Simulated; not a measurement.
A run. Input:

Input:
```yaml
crystal:
  lattice:
    - [2.760509377, 0.0, 0.0]
    - [-1.3802546885, 2.3906712479, 0.0]
    - [0.0, 0.0, 13.3601093077]
  atoms:
    - { symbol: Re, position: [0.0, 0.0, 0.6667362081] }
    - { symbol: Re, position: [0.3333333333, 0.6666666667, 0.8330468203] }
    - { symbol: Re, position: [0.0, 0.0, 0.0] }
    - { symbol: Re, position: [0.3333333333, 0.6666666667, 0.1669531797] }
    - { symbol: Re, position: [0.0, 0.0, 0.3332637919] }
    - { symbol: Re, position: [0.6666666667, 0.3333333333, 0.5] }
kpoints:
  mp_grid: { grid: [17, 17, 3] }
hamiltonian:
  xc: r2scan
  pseudopotentials: { paw: { folder: ./paw }, kind: paw }
scf:
  occupations: { method: gaussian, width: 0.1 }
relax:
  f_tol: 0.002
  max_steps: 60
  cell: { stress_tol: 0.015 }
output: { eigenvalues: true }
```

Output (shortened):

```
Pseudopotential: Re, paw, valence charge 15
Functional definition: r2SCAN
Crystal: 6 atoms, lattice volume = 88.170 Å³
Basis set: ecut = 500 eV, 2149 PW (Γ), exchange–correlation on 96×96×400 points (64 copies of the dense FFT grid, shifted against one another)
Bands: 54, of which v1, the nominal top of the filled ones, is band 45 counted from 1 (44 counted from 0)
Symmetry: 12 space group operations
Space group: P-6m2 (ITA 187), of the structure as read, at distance tolerance 4.5e-5 Å
k-points: 66 of 867 (time reversal used)
iter 1 solved again at ethr=2.90e-3 eV; its pass at ethr=3.10e-3 eV (dr2=2.61e0 eV) is discarded
SCF iter   1: F=—  HF=-65291.735291 eV  |F-HF|=—  |Δ(HF+E_count)|=         —  Δρ=5.58e-2  dr2=2.61e0  dr2_τ=1.84e-1  ethr=2.90e-3  ⟨swp⟩=1.0  Hψ=15295  notcnv=0
preconditioner: auto → Kerker (q_TF=auto, 2.738 Å⁻¹)
SCF iter   2: F=—  HF=-65291.400472 eV  |F-HF|=—  |Δ(HF+E_count)|=   3.35e-1  Δρ=3.24e-2  dr2=7.92e-1  dr2_τ=5.38e-2  ethr=2.90e-3  ⟨swp⟩=3.0  Hψ=6375  notcnv=0
SCF iter   3: F=—  HF=-65291.280111 eV  |F-HF|=—  |Δ(HF+E_count)|=   1.20e-1  Δρ=4.78e-3  dr2=2.65e-2  dr2_τ=3.42e-3  ethr=8.80e-4  ⟨swp⟩=3.0  Hψ=7234  notcnv=0  defer=23
SCF iter   4: F=—  HF=-65291.285300 eV  |F-HF|=—  |Δ(HF+E_count)|=   5.19e-3  Δρ=1.59e-3  dr2=3.62e-3  dr2_τ=5.93e-4  ethr=2.95e-5  ⟨swp⟩=1.4  Hψ=3940  notcnv=0  defer=25
SCF iter   5: F=—  HF=-65291.285627 eV  |F-HF|=—  |Δ(HF+E_count)|=   3.27e-4  Δρ=5.57e-4  dr2=5.68e-4  dr2_τ=1.11e-4  ethr=4.03e-6  ⟨swp⟩=2.1  Hψ=4645  notcnv=0  defer=25
SCF iter   6: F=—  HF=-65291.285623 eV  |F-HF|=—  |Δ(HF+E_count)|=   4.29e-6  Δρ=1.69e-4  dr2=9.32e-5  dr2_τ=9.31e-6  ethr=6.31e-7  ⟨swp⟩=1.8  Hψ=4355  notcnv=0  defer=26
SCF iter   7: F=—  HF=-65291.285637 eV  |F-HF|=—  |Δ(HF+E_count)|=   1.46e-5  Δρ=4.86e-5  dr2=6.88e-6  dr2_τ=1.36e-7  ethr=1.04e-7  ⟨swp⟩=1.1  Hψ=3491  notcnv=0  defer=26
SCF iter   8: F=—  HF=-65291.285638 eV  |F-HF|=—  |Δ(HF+E_count)|=   9.36e-7  Δρ=2.16e-5  dr2=1.53e-6  dr2_τ=1.50e-7  ethr=7.65e-9  ⟨swp⟩=2.0  Hψ=4297  notcnv=0  defer=26
SCF iter  10: F=-65291.285638 eV  HF=-65291.285638 eV  |F-HF|=2.39e-9  |Δ(HF+E_count)|=   2.39e-8  Δρ=1.36e-6  dr2=4.05e-9  dr2_τ=2.82e-10  ethr=1.11e-10  ⟨swp⟩=6.1  Hψ=10961  notcnv=0
SCF 1 converged in 10 iterations: F = -65291.285638 eV  dr2 = 4.05e-9
relax step   1: F+E_penalty+E_count = -65291.28563817 eV  Δ(F+E_penalty+E_count) = +0.000e0 eV  max|allowed force component| = 1.619e-2 eV/Å  Δτ_max = 0.0000 Å  P = -0.080 GPa  Ω = 88.170 Å³  (10 SCF iters, dr2 threshold 1.00e-7 eV, accepted)
Crystal: 6 atoms, lattice volume = 88.104 Å³
Basis set: ecut = 500 eV, 2161 PW (Γ), exchange–correlation on 96×96×400 points (64 copies of the dense FFT grid, shifted against one another)
iter 1 solved again at ethr=6.90e-7 eV; its pass at ethr=3.10e-3 eV (dr2=6.21e-4 eV) is discarded
SCF iter   1: F=—  HF=-65291.285113 eV  |F-HF|=—  |Δ(HF+E_count)|=         —  Δρ=3.81e-4  dr2=6.12e-4  dr2_τ=1.34e-3  ethr=6.90e-7  ⟨swp⟩=2.3  Hψ=12613  notcnv=0
preconditioner: auto → Kerker (q_TF=auto, 2.738 Å⁻¹)
SCF iter   2: F=—  HF=-65291.285603 eV  |F-HF|=—  |Δ(HF+E_count)|=   4.90e-4  Δρ=1.61e-4  dr2=3.10e-5  dr2_τ=1.09e-5  ethr=6.80e-7  ⟨swp⟩=2.1  Hψ=5136  notcnv=0
SCF iter   3: F=—  HF=-65291.285608 eV  |F-HF|=—  |Δ(HF+E_count)|=   4.37e-6  Δρ=8.50e-5  dr2=1.66e-5  dr2_τ=8.88e-7  ethr=3.45e-8  ⟨swp⟩=1.1  Hψ=3665  notcnv=0
SCF iter   4: F=—  HF=-65291.285606 eV  |F-HF|=—  |Δ(HF+E_count)|=   1.55e-6  Δρ=1.68e-5  dr2=3.63e-7  dr2_τ=4.86e-8  ethr=1.85e-8  ⟨swp⟩=2.0  Hψ=4586  notcnv=0
SCF iter   5: F=-65291.285606 eV  HF=-65291.285606 eV  |F-HF|=5.02e-8  |Δ(HF+E_count)|=   4.39e-8  Δρ=6.32e-6  dr2=7.19e-8  dr2_τ=7.74e-9  ethr=1.12e-10  ⟨swp⟩=5.2  Hψ=11969  notcnv=0
SCF 2 converged in 5 iterations: F = -65291.285606 eV  dr2 = 7.19e-8
relax step   2: F+E_penalty+E_count = -65291.28560599 eV  Δ(F+E_penalty+E_count) = +3.218e-5 eV  max|allowed force component| = 1.895e-2 eV/Å  Δτ_max = 0.0018 Å  P = +0.202 GPa  Ω = 88.104 Å³  energy of the carried Pulay correction = +4.869e-6 eV  (5 SCF …
Crystal: 6 atoms, lattice volume = 88.153 Å³
iter 1 solved again at ethr=2.07e-7 eV; its pass at ethr=3.10e-3 eV (dr2=1.86e-4 eV) is discarded
SCF iter   1: F=—  HF=-65291.285510 eV  |F-HF|=—  |Δ(HF+E_count)|=         —  Δρ=2.04e-4  dr2=1.84e-4  dr2_τ=4.14e-4  ethr=2.07e-7  ⟨swp⟩=2.7  Hψ=13471  notcnv=0
preconditioner: auto → Kerker (q_TF=auto, 2.738 Å⁻¹)
SCF iter   2: F=—  HF=-65291.285678 eV  |F-HF|=—  |Δ(HF+E_count)|=   1.68e-4  Δρ=8.65e-5  dr2=8.58e-6  dr2_τ=2.96e-6  ethr=2.04e-7  ⟨swp⟩=2.2  Hψ=5603  notcnv=0
SCF iter   3: F=—  HF=-65291.285674 eV  |F-HF|=—  |Δ(HF+E_count)|=   3.73e-6  Δρ=4.49e-5  dr2=4.23e-6  dr2_τ=2.37e-7  ethr=9.53e-9  ⟨swp⟩=1.1  Hψ=3617  notcnv=0
SCF iter   4: F=—  HF=-65291.285676 eV  |F-HF|=—  |Δ(HF+E_count)|=   2.01e-6  Δρ=9.36e-6  dr2=1.35e-7  dr2_τ=2.10e-8  ethr=4.71e-9  ⟨swp⟩=2.0  Hψ=4492  notcnv=0
SCF iter   5: F=—  HF=-65291.285676 eV  |F-HF|=—  |Δ(HF+E_count)|=   1.16e-8  Δρ=3.54e-6  dr2=1.88e-8  dr2_τ=1.82e-9  ethr=1.50e-10  ⟨swp⟩=2.0  Hψ=4859  notcnv=0
SCF iter   6: F=—  HF=-65291.285676 eV  |F-HF|=—  |Δ(HF+E_count)|=  6.55e-11  Δρ=8.78e-7  dr2=3.02e-9  dr2_τ=1.68e-10  ethr=2.09e-11  ⟨swp⟩=2.1  Hψ=4740  notcnv=0
SCF iter   7: F=—  HF=-65291.285676 eV  |F-HF|=—  |Δ(HF+E_count)|=  1.16e-10  Δρ=3.04e-7  dr2=1.17e-10  dr2_τ=1.12e-11  ethr=3.35e-12  ⟨swp⟩=1.1  Hψ=3570  notcnv=0
SCF iter   8: F=—  HF=-65291.285676 eV  |F-HF|=—  |Δ(HF+E_count)|=  5.09e-11  Δρ=1.87e-7  dr2=7.27e-11  dr2_τ=1.30e-11  ethr=1.00e-12  ⟨swp⟩=1.2  Hψ=3605  notcnv=0
SCF iter   9: F=-65291.285676 eV  HF=-65291.285676 eV  |F-HF|=7.28e-12  |Δ(HF+E_count)|=  2.18e-11  Δρ=5.17e-8  dr2=3.76e-12  dr2_τ=7.57e-13  ethr=1.00e-12  ⟨swp⟩=4.3  Hψ=15040  notcnv=0
SCF 3 converged in 9 iterations: F = -65291.285676 eV  dr2 = 3.76e-12
relax step   3: F+E_penalty+E_count = -65291.28567620 eV  Δ(F+E_penalty+E_count) = -3.802e-5 eV  max|allowed force component| = 8.173e-5 eV/Å  Δτ_max = 0.0008 Å  P = -0.010 GPa  Ω = 88.153 Å³  energy of the carried Pulay correction = +1.243e-6 eV  (9 SCF iters, accepted)
Crystal: 6 atoms, lattice volume = 88.153 Å³
iter 1 solved again at ethr=9.94e-9 eV; its pass at ethr=3.10e-3 eV (dr2=8.95e-6 eV) is discarded
SCF iter   1: F=—  HF=-65291.285672 eV  |F-HF|=—  |Δ(HF+E_count)|=         —  Δρ=8.68e-7  dr2=1.33e-10  dr2_τ=1.32e-10  ethr=9.94e-9  ⟨swp⟩=4.0  Hψ=22199  notcnv=0
preconditioner: auto → Kerker (q_TF=auto, 2.738 Å⁻¹)
SCF iter   2: F=—  HF=-65291.285675 eV  |F-HF|=—  |Δ(HF+E_count)|=   2.44e-6  Δρ=4.21e-7  dr2=2.83e-11  dr2_τ=8.30e-11  ethr=1.00e-12  ⟨swp⟩=3.0  Hψ=7707  notcnv=0
SCF iter   3: F=—  HF=-65291.285675 eV  |F-HF|=—  |Δ(HF+E_count)|=  2.40e-10  Δρ=2.90e-7  dr2=1.14e-11  dr2_τ=1.83e-11  ethr=1.00e-12  ⟨swp⟩=1.0  Hψ=3564  notcnv=0
SCF iter   4: F=-65291.285675 eV  HF=-65291.285675 eV  |F-HF|=7.28e-12  |Δ(HF+E_count)|=  1.75e-10  Δρ=2.58e-8  dr2=6.33e-13  dr2_τ=1.78e-13  ethr=1.00e-12  ⟨swp⟩=6.2  Hψ=14972  notcnv=0
SCF 4 converged in 4 iterations: F = -65291.285675 eV  dr2 = 6.33e-13
relax step   4: F+E_penalty+E_count = -65291.28567470 eV  Δ(F+E_penalty+E_count) = +1.495e-6 eV  max|allowed force component| = 8.141e-5 eV/Å  Δτ_max = 0.0000 Å  P = -0.010 GPa  Ω = 88.153 Å³  stress off target by 1.35e-2 GPa  SCF on the basis re-selected at …
basis re-selected at this cell: Δ(F+E_penalty+E_count) = +1.495e-6 eV, ΔP =  0.000 GPa vs the last step
the relaxation is at rest under the 12 symmetry operations that the run kept from its start: a minimum is not shown …
SCF converged after 4 iterations
Stability not checked: this state was not tested for a lower state beside it, because too few of the mixer's solves of this state at the end of the SCF gave a …
Free energy (F): -65291.285675 eV
Harris-Foulkes:  -65291.285675 eV  (|F-HF|=7.28e-12)
Internal energy: -65291.264542 eV  (E = F + TS)
E sigma→0 (E₀):  -65291.275108 eV
Entropy (-TS):   -0.021133 eV (-3.522 meV/atom)
Fermi energy:    23.923366 eV
--- Per-component energies (eV) ---
  E_band       = -516.378650
  E_kinetic    = 3140.978189
  E_local      = -4629.704148  (includes V_loc(G=0)·N_el)
  E_nonlocal   = 486.895483
  E_hartree    = 1619.881559
  E_xc         = -2022.586178
  E_vxc        = -1926.466906  (∫ρ·V_xc dr)
  E_paw        = -52422.364506  (= ΣΔE_a)
  E_vpaw       = -928.450057  (= ΣTr[D̂ρ^β])
  E_aug_tail   = 0.000100  (compensation charges beyond the density's cutoff)
  E_vtau       = 100.605589  (kinetic-family band-sum trace: ∫τ·v_τ [+ j·A + Jᵃ·Aᵃ] dr)
  E_ewald      = -11461.538810
  E_core_change = -2.826231  (= ΣΔE_core)
  E_smearing   = -0.021133  (= −TS)
  E_closure    = 0.000000  (closes the sum)
  Σ components = -65291.285675   (vs F -65291.285675, Δ=0.00e0)
  [band-id]    e_kinetic+e_local+e_nonlocal+2·e_hartree+e_vxc+e_vpaw+e_augmentation_tail+e_vtau = -516.378633   (vs E_band -516.378650, Δ=1.73e-5)
--- Forces (eV/Å), atoms counted from 1 ---
  atom   1  Re     0.00000000     0.00000000    -0.00008141
  atom   2  Re     0.00000000     0.00000000     0.00002918
  atom   3  Re     0.00000000     0.00000000     0.00000000
  atom   4  Re     0.00000000     0.00000000    -0.00002918
  atom   5  Re     0.00000000     0.00000000     0.00008141
  atom   6  Re     0.00000000     0.00000000     0.00000000
  max |Σ_I F_I| component: 4.83e-17 eV/Å
--- Stress (GPa, compression-positive) ---
       -0.013482       0.000000       0.000000
        0.000000      -0.013482       0.000000
        0.000000       0.000000      -0.002280
  P = ⅓ Tr σ = -0.0097 GPa (-0.097 kbar)
--- Band table (eV; the first three rows and the last of 66) ---
  k-point 0: bands = ["-57.9209", "-57.8706", "-57.8582", "-57.7990", "-57.7945", "-57.7043", "-19.7940", "-19.4776", "-19.4604", "-18.7974", "-18.7879", "-18.6723", "-18.6723", "-18.6240", "-18.6240", "-18.5884", "-18.5884", "-18.5187", "-18.5187", …
  k-point 1: bands = ["-57.9204", "-57.8765", "-57.8494", "-57.8095", "-57.7873", "-57.7044", "-19.7595", "-19.6356", "-19.2598", "-19.0122", "-18.6709", "-18.6709", "-18.6309", "-18.6309", "-18.6095", "-18.5741", "-18.5741", "-18.5419", "-18.5419", …
  k-point 2: bands = ["-57.9173", "-57.8673", "-57.8551", "-57.7967", "-57.7924", "-57.7021", "-19.7798", "-19.4722", "-19.4553", "-18.8136", "-18.8048", "-18.7044", "-18.6828", "-18.6523", "-18.6333", "-18.6156", "-18.5975", "-18.5434", "-18.5371", …
  k-point 65: bands = ["-57.7908", "-57.7469", "-57.7467", "-57.7357", "-57.7356", "-57.6314", "-19.5259", "-19.5153", "-19.4708", "-19.4290", "-19.3910", "-19.3619", "-19.2936", "-19.2604", "-19.2391", "-19.1624", "-19.1215", "-19.0074", "-18.9114", …
--- Relaxed structure (3 steps of the walk, 2 accepted, 1 SCFs on fresh bases) ---
  F+E_penalty+E_count = -65291.28567470 eV   max|allowed force component| = 8.141e-5 eV/Å   (the final SCF, on the basis selected at the relaxed cell)
  cell:  # Å, volume = 88.1530 Å³
    - [2.760740157742021, 0.0, 0.0]
    - [-1.3803700788710105, 2.3908711098524487, 0.0]
    - [0.0, 0.0, 13.355351518535272]
  atoms:
    - { symbol: Re, position: [-1.2335811384544452e-17, -1.8503717079240055e-17, 0.6666779302445164] }
    - { symbol: Re, position: [0.33333333333333326, 0.6666666666666665, 0.8330820689760055] }
    - { symbol: Re, position: [-1.2335811384544452e-17, -1.8503717079240055e-17, 0.0] }
    - { symbol: Re, position: [0.33333333333333326, 0.6666666666666665, 0.16691793102399463] }
    - { symbol: Re, position: [-1.2335811384544452e-17, -1.8503717079240055e-17, 0.3333220697554835] }
    - { symbol: Re, position: [0.6666666666666667, 0.33333333333333326, 0.5] }
```

Cost: about 5 core-minutes (a rough figure) on shared cores.

The start of the workflow was typed in or built on a structure type; neither database checked (COD, Materials Project) lists it. It is not the phase usual at ambient conditions (space group No. 194). Symmetry was held in the r²SCAN relaxation; its stability against distortions is not shown here. No spin polarisation was allowed. Scalar-relativistic: spin–orbit coupling is off unless named, which matters more the heavier the elements.

Potentials: the earlier of the program's two PAW sets. The files were generated under PBE; for other functionals the program regenerates the frozen cores, and for LDA and PBEsol the local potential too.

The program is a plane-wave DFT code.
